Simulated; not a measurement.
A run. Input:

Input:
```yaml
crystal:
  lattice:
    - [4.6396100097, 0.0, 0.0]
    - [-2.3198050048, 4.018020132, 0.0]
    - [0.0, 0.0, 7.5949857069]
  atoms:
    - { symbol: Cd, position: [0.3333333333, 0.6666666667, 0.0001470071] }
    - { symbol: Cd, position: [0.6666666667, 0.3333333333, 0.5001470071] }
    - { symbol: Te, position: [0.3333333333, 0.6666666667, 0.3748529929] }
    - { symbol: Te, position: [0.6666666667, 0.3333333333, 0.8748529929] }
kpoints:
  mp_grid: { grid: [5, 5, 3] }
hamiltonian:
  xc: hse06
  pseudopotentials: { paw: { folder: ./paw }, kind: paw_fr }
magnetization: { noncollinear: true, spin_orbit: true }
scf:
  n_extra_bands: 12
  occupations: { method: gaussian, width: 0.02 }
output:
  eigenvalues: true
  eigenstates:
    e_range: [-9.0, 10.3]
    kpoints:
      - [0.0, 0.0, 0.0]  # VBM
      - [0.0, 0.0, 0.0]  # CBM
      - [0.0, 0.0, 0.0]  # GAMMA
      - [0.0, 0.0, 0.5]  # A
      - [0.3333333333, 0.3333333333, 0.0]  # K
      - [0.3333333333, 0.3333333333, 0.5]  # H
      - [0.5, 0.0, 0.0]  # M
      - [0.5, 0.0, 0.5]  # L
```

Output (shortened):

```
Pseudopotential: Cd, paw, valence charge 20
Pseudopotential: Te, paw, valence charge 16
Functional definition: HSE06
non-collinear run that drives no moment, with spin-orbit …
Crystal: 4 atoms, lattice volume = 141.586 Å³
Basis set: ecut = 420 eV, 2779 PW (Γ)
Bands: 84, of which v1, the nominal top of the filled ones, is band 72 counted from 1 (71 counted from 0)
Symmetry: 12 space group operations + 12 with time reversal
k-points: 10 of 75 (time reversal used)
Projection manifold: j_resolved (fully-relativistic pseudo-atomic orbitals)
iter 1 solved again at ethr=5.66e-4 eV; its pass at ethr=1.00e-1 eV (dr2=4.08e-1 eV) is discarded
SCF iter   1: F=—  HF=-30481.809664 eV  |F-HF|=—  |Δ(HF+E_count)|=         —  Δρ=2.05e-2  dr2=4.14e-1  dr2_m=0.00e0 (ungated)  ethr=5.66e-4  |M|=0.00e0 ∫|m|=0.00e0 μB  |m|>n=0.0e0 m-floor=0.0e0 τ_xc=0.0e0  β_m=0.30  ⟨swp⟩=7.3  Hψ=5143  notcnv=0
preconditioner: auto → none
SCF iter   2: F=—  HF=-30481.750460 eV  |F-HF|=—  |Δ(HF+E_count)|=   5.92e-2  Δρ=1.20e-2  dr2=1.38e-1  dr2_m=0.00e0 (ungated)  ethr=5.66e-4  |M|=0.00e0 ∫|m|=0.00e0 μB  |m|>n=0.0e0 m-floor=0.0e0 τ_xc=0.0e0  β_m=0.47  ⟨swp⟩=3.0  Hψ=1780  notcnv=0
iter 3 solved again at ethr=1.60e-5 eV; its pass at ethr=1.92e-4 eV (dr2=1.15e-2 eV) is discarded
SCF iter   3: F=—  HF=-30481.763348 eV  |F-HF|=—  |Δ(HF+E_count)|=   1.29e-2  Δρ=3.70e-3  dr2=1.11e-2  dr2_m=0.00e0 (ungated)  ethr=1.60e-5  |M|=0.00e0 ∫|m|=0.00e0 μB  |m|>n=0.0e0 m-floor=0.0e0 τ_xc=0.0e0  β_m=0.53  ⟨swp⟩=4.9  Hψ=3696  notcnv=0  defer=9
SCF iter   4: F=—  HF=-30481.767044 eV  |F-HF|=—  |Δ(HF+E_count)|=   3.70e-3  Δρ=6.04e-4  dr2=2.04e-4  dr2_m=0.00e0 (ungated)  ethr=1.55e-5  |M|=0.00e0 ∫|m|=0.00e0 μB  |m|>n=0.0e0 m-floor=0.0e0 τ_xc=0.0e0  β_m=0.58  ⟨swp⟩=3.6  Hψ=1842  notcnv=0  defer=2
SCF iter   5: F=—  HF=-30481.767187 eV  |F-HF|=—  |Δ(HF+E_count)|=   1.43e-4  Δρ=2.02e-4  dr2=2.25e-5  dr2_m=0.00e0 (ungated)  ethr=2.83e-7  |M|=0.00e0 ∫|m|=0.00e0 μB  |m|>n=0.0e0 m-floor=0.0e0 τ_xc=0.0e0  β_m=0.67  ⟨swp⟩=4.0  Hψ=2282  notcnv=0
SCF iter   6: F=-30481.767201 eV  HF=-30481.767201 eV  |F-HF|=8.47e-8  |Δ(HF+E_count)|=   1.41e-5  Δρ=2.71e-5  dr2=7.90e-7  dr2_m=0.00e0 (ungated)  ethr=3.13e-8  |M|=0.00e0 ∫|m|=0.00e0 μB  |m|>n=0.0e0 m-floor=0.0e0 τ_xc=0.0e0  ⟨swp⟩=3.1  Hψ=1754  notcnv=0
SCF 1 stopped early in 6 iterations: F = -30481.767201 eV  dr2 = 7.90e-7
Crystal: 4 atoms, lattice volume = 141.586 Å³
Projection manifold: j_resolved (fully-relativistic pseudo-atomic orbitals)
Exchange kernel: α = 0.2500, screened, ω = 0.2079 Å⁻¹, Wigner–Seitz truncation, v(0) = 1046.5753 eV·Å³, q-mesh 5×5×3, nearest image of the exchange supercell L …
Frozen-core exchange: fock
SCF iter   1: F=—  HF=-30481.586642 eV  |F-HF|=—  |Δ(HF+E_count)|=         —  Δρ=5.58e-3  dr2=3.33e-2  dr2_m=0.00e0 (ungated)  ethr=1.10e-8  |M|=0.00e0 ∫|m|=0.00e0 μB  |m|>n=0.0e0 m-floor=0.0e0 τ_xc=0.0e0  β_m=0.30  ⟨swp⟩=11.9  Hψ=5030  notcnv=0
preconditioner: auto → none
SCF iter   2: F=—  HF=-30481.579610 eV  |F-HF|=—  |Δ(HF+E_count)|=   7.03e-3  Δρ=2.47e-3  dr2=7.49e-3  dr2_m=0.00e0 (ungated)  ethr=1.10e-8  |M|=0.00e0 ∫|m|=0.00e0 μB  |m|>n=0.0e0 m-floor=0.0e0 τ_xc=0.0e0  β_m=0.48  ⟨swp⟩=5.0  Hψ=3509  notcnv=0
SCF iter   3: F=—  HF=-30481.595309 eV  |F-HF|=—  |Δ(HF+E_count)|=   1.57e-2  Δρ=1.22e-3  dr2=1.51e-3  dr2_m=0.00e0 (ungated)  ethr=1.10e-8  |M|=0.00e0 ∫|m|=0.00e0 μB  |m|>n=0.0e0 m-floor=0.0e0 τ_xc=0.0e0  β_m=0.48  ⟨swp⟩=5.1  Hψ=3660  notcnv=0
SCF iter   4: F=—  HF=-30481.595109 eV  |F-HF|=—  |Δ(HF+E_count)|=   2.00e-4  Δρ=2.32e-4  dr2=7.22e-5  dr2_m=0.00e0 (ungated)  ethr=1.10e-8  |M|=0.00e0 ∫|m|=0.00e0 μB  |m|>n=0.0e0 m-floor=0.0e0 τ_xc=0.0e0  β_m=0.62  ⟨swp⟩=5.0  Hψ=2923  notcnv=0
SCF iter   5: F=-30481.595383 eV  HF=-30481.595385 eV  |F-HF|=1.84e-6  |Δ(HF+E_count)|=   2.76e-4  Δρ=7.07e-5  dr2=7.16e-6  dr2_m=0.00e0 (ungated)  ethr=1.10e-8  |M|=0.00e0 ∫|m|=0.00e0 μB  |m|>n=0.0e0 m-floor=0.0e0 τ_xc=0.0e0  ⟨swp⟩=4.6  Hψ=2813  notcnv=0
SCF 2 stopped early in 5 iterations: F = -30481.595383 eV  dr2 = 7.16e-6
hybrid outer 1: dexx = +1.938e-2 eV, tail = 1.04e-4 eV
Crystal: 4 atoms, lattice volume = 141.586 Å³
Projection manifold: j_resolved (fully-relativistic pseudo-atomic orbitals)
Exchange kernel: α = 0.2500, screened, ω = 0.2079 Å⁻¹, Wigner–Seitz truncation, v(0) = 1046.5753 eV·Å³, q-mesh 5×5×3, nearest image of the exchange supercell L …
Frozen-core exchange: fock
SCF iter   1: F=—  HF=-30481.595385 eV  |F-HF|=—  |Δ(HF+E_count)|=         —  Δρ=3.30e-5  dr2=7.95e-7  dr2_m=0.00e0 (ungated)  ethr=7.20e-7  |M|=0.00e0 ∫|m|=0.00e0 μB  |m|>n=0.0e0 m-floor=0.0e0 τ_xc=0.0e0  β_m=0.30  ⟨swp⟩=5.6  Hψ=1865  notcnv=0
preconditioner: auto → none
SCF iter   2: F=—  HF=-30481.595387 eV  |F-HF|=—  |Δ(HF+E_count)|=   1.84e-6  Δρ=2.36e-5  dr2=6.86e-7  dr2_m=0.00e0 (ungated)  ethr=9.69e-10  |M|=0.00e0 ∫|m|=0.00e0 μB  |m|>n=0.0e0 m-floor=0.0e0 τ_xc=0.0e0  β_m=0.30  ⟨swp⟩=4.5  Hψ=2798  notcnv=0  defer=1
SCF iter   3: F=—  HF=-30481.595387 eV  |F-HF|=—  |Δ(HF+E_count)|=   1.66e-7  Δρ=1.54e-5  dr2=2.12e-7  dr2_m=0.00e0 (ungated)  ethr=9.00e-10  |M|=0.00e0 ∫|m|=0.00e0 μB  |m|>n=0.0e0 m-floor=0.0e0 τ_xc=0.0e0  β_m=0.62  ⟨swp⟩=2.3  Hψ=1566  notcnv=0
iter 4 solved again at ethr=1.05e-11 eV; its pass at ethr=2.42e-10 eV (dr2=7.55e-9 eV) is discarded
SCF iter   4: F=-30481.595387 eV  HF=-30481.595387 eV  |F-HF|=5.67e-9  |Δ(HF+E_count)|=   3.30e-8  Δρ=3.00e-6  dr2=1.09e-8  dr2_m=0.00e0 (ungated)  ethr=1.05e-11  |M|=0.00e0 ∫|m|=0.00e0 μB  |m|>n=0.0e0 m-floor=0.0e0 τ_xc=0.0e0  ⟨swp⟩=4.1  Hψ=3920  notcnv=0
SCF 3 converged in 4 iterations: F = -30481.595387 eV  dr2 = 1.09e-8
hybrid outer 2: dexx = +9.809e-7 eV, tail = 8.78e-8 eV, Δε = 3.62e-3 eV (about 1.49e-4 eV left of the loop's levels)
solve of the band table under the exchange operator …
NSCF: frozen V_eff on 8 k-points
hybrid SCF converged: 2 outer / 9 inner (+6 warm-up), last move |dexx| = 9.81e-7 eV, tail = 8.78e-8 eV
Stability not checked (fock_operator)
Magnetization: |M| = 0.0000 μB,  M = (+0.0000, +0.0000, +0.0000) μB
Absolute magnetization: 0.0000 μB (∫|m|)
  site 0: m = (+0.0000, +0.0000, +0.0000) μB, |m| = 0.0000 μB  (R = 1.17 Å)
  site 1: m = (+0.0000, +0.0000, +0.0000) μB, |m| = 0.0000 μB  (R = 1.17 Å)
  site 2: m = (+0.0000, +0.0000, +0.0000) μB, |m| = 0.0000 μB  (R = 1.17 Å)
  site 3: m = (+0.0000, +0.0000, +0.0000) μB, |m| = 0.0000 μB  (R = 1.17 Å)
Free energy (F): -30481.595387 eV
Frozen-core exchange: fock
Harris-Foulkes:  -30481.595387 eV  (|F-HF|=5.67e-9)
Internal energy: -30481.595387 eV  (E = F + TS)
E sigma→0 (E₀):  -30481.595387 eV
Fermi energy:    7.367654 eV
--- Per-component energies (eV) ---
  E_band       = -1792.456471
  E_kinetic    = 1223.340081
  E_local      = -11815.062674  (includes V_loc(G=0)·N_el)
  E_nonlocal   = 371.612411
  E_hartree    = 5564.211504
  E_xc         = -445.591013
  E_vxc        = -472.502356  (∫ρ·V_xc dr)
  E_exx        = -266.796853  (= α·E_x^exact, valence–valence)
  E_paw        = -17401.952374  (= ΣΔE_a)
  E_vpaw       = -1694.679469  (= ΣTr[D̂ρ^β])
  E_aug_tail   = 0.000859  (compensation charges beyond the density's cutoff)
  E_ewald      = -7709.821955
  E_core_change = -1.535372  (= ΣΔE_core)
  E_smearing   =  0.000000  (= −TS)
  E_closure    =  0.000000  (closes the sum)
  Σ components = -30481.595387   (vs F -30481.595387, Δ=3.64e-12)
  [band-id]    e_kinetic+e_local+e_nonlocal+2·e_hartree+e_vxc+2·e_exx+e_vpaw+e_augmentation_tail = -1792.461847   (vs E_band -1792.456471, Δ=-5.38e-3)
--- Band table (eV; the first three rows and the last of 10) ---
  k-point 0: bands = ["-100.8105", "-100.8105", "-100.8105", "-100.8105", "-64.6129", "-64.6129", "-64.6128", "-64.6128", "-58.7149", "-58.7149", "-58.7149", "-58.7149", "-58.7148", "-58.7148", "-58.7147", "-58.7147", "-32.6033", "-32.6033", "-32.6032", …
  k-point 1: bands = ["-100.8105", "-100.8105", "-100.8104", "-100.8104", "-64.6129", "-64.6129", "-64.6129", "-64.6129", "-58.7149", "-58.7149", "-58.7148", "-58.7148", "-58.7148", "-58.7148", "-58.7147", "-58.7147", "-32.6033", "-32.6033", "-32.6032", …
  k-point 2: bands = ["-100.8105", "-100.8105", "-100.8104", "-100.8104", "-64.6129", "-64.6129", "-64.6129", "-64.6128", "-58.7149", "-58.7148", "-58.7148", "-58.7148", "-58.7148", "-58.7148", "-58.7147", "-58.7146", "-32.6033", "-32.6032", "-32.6032", …
  k-point 9: bands = ["-100.8105", "-100.8105", "-100.8104", "-100.8104", "-64.6129", "-64.6128", "-64.6128", "-64.6128", "-58.7148", "-58.7148", "-58.7148", "-58.7147", "-58.7147", "-58.7146", "-58.7146", "-58.7146", "-32.6032", "-32.6032", "-32.6032", …
```

Cost: around 15 core-minutes (rough) on shared cores.

The points marked VBM and CBM come from a semilocal run.

Space group P6_3mc (wurtzite). The workflow started from a Materials Project entry (that database holds measured and hypothetical structures alike); the Crystallography Open Database copy checked does not list it. It is not the phase usual at ambient conditions (space group No. 216). Symmetry was held in the HSE06 relaxation; whether a distortion lowers the energy is not shown.

Potentials: the earlier of the program's two PAW sets. The files were generated under PBE; for other functionals the program regenerates the frozen cores, and for LDA and PBEsol the local potential too.

The program is a plane-wave DFT code.
